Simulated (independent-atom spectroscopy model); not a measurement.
# X-ray reflectivity of Nb / Si

Model calculation of the specular X-ray reflectivity by Parratt recursion with Névot-Croce roughness and Henke factors; no beam divergence or background; θ is the grazing angle of incidence, not 2θ. Photon energy 10000 eV; layers from the top.

| layer | density (g/cm³) | thickness (nm) | roughness of its top (nm) |
| --- | --- | --- | --- |
| Nb | 8.45 | 10.7 | 0.77 |
| Si | 2.33 | substrate | 0.48 |

```tsv
θ (°)	log₁₀ R
0.1	-0.01
0.15	-0.02
0.2	-0.04
0.25	-0.09
0.3	-0.20
0.35	-0.47
0.4	-1.10
0.45	-2.55
0.5	-2.05
0.55	-1.80
0.6	-1.92
0.65	-2.31
0.7	-3.13
0.75	-4.10
0.8	-3.06
0.85	-2.87
0.9	-2.96
0.95	-3.28
1	-3.96
1.05	-5.36
1.1	-4.10
1.15	-3.81
1.2	-3.82
1.25	-4.03
1.3	-4.48
1.35	-5.18
1.4	-5.04
1.45	-4.70
1.5	-4.63
1.55	-4.75
1.6	-5.03
1.65	-5.42
1.7	-5.63
1.75	-5.51
1.8	-5.43
1.85	-5.48
1.9	-5.65
1.95	-5.89
2	-6.11
2.05	-6.18
2.1	-6.18
2.15	-6.21
2.2	-6.32
2.25	-6.48
2.3	-6.66
2.35	-6.79
2.4	-6.86
2.45	-6.93
2.5	-7.03
2.55	-7.15
```

The reflectivity stays below one half from 0.35° on. Away from its ends the grid shows 5 minima deeper than 0.02 in log₁₀ R, and log₁₀ R is -7.2 at 2.55°.
